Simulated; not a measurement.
Data:

TaGa3:
```
TaGa3
1.0
    3.97663     0.00000     0.00000
    0.00000     3.97663     0.00000
    0.00000     0.00000     3.97663
Ga Ta
3 1
Cartesian
  0.00000   1.98831   1.98831
  1.98831   1.98831   0.00000
  1.98831   0.00000   1.98831
  0.00000   0.00000   0.00000
```

This is the PBEsol-relaxed structure.

All from plane-wave PAW PBEsol, unless another level is named. Predict the density of states at the Fermi level.

0.66 states/eV per atom (mean over ±0.08 eV).

What about the formation energy from the elements (no fitted shifts)?

-0.028 eV/atom.

And the gap with spin–orbit coupling?

none (metallic).

Space group Pm-3m (Cu3Au type). The cell is a constructed one: a structure type filled with these elements; neither database checked (COD, Materials Project) lists it. COD files the formula under space group No. 139, so this cell is another polymorph or a model. Whether it is the stable phase at ambient conditions was not checked. The PBEsol relaxation kept the symmetry of its start. At this level the phase is mechanically unstable. The run is not spin-polarised. The references are the lowest solids computed at this level, not always the standard phases. Spin–orbit coupling is left out wherever it is not named.

Potentials: the earlier of the program's two PAW sets. The files were generated under PBE; for other functionals the program regenerates the frozen cores, and for LDA and PBEsol the local potential too.
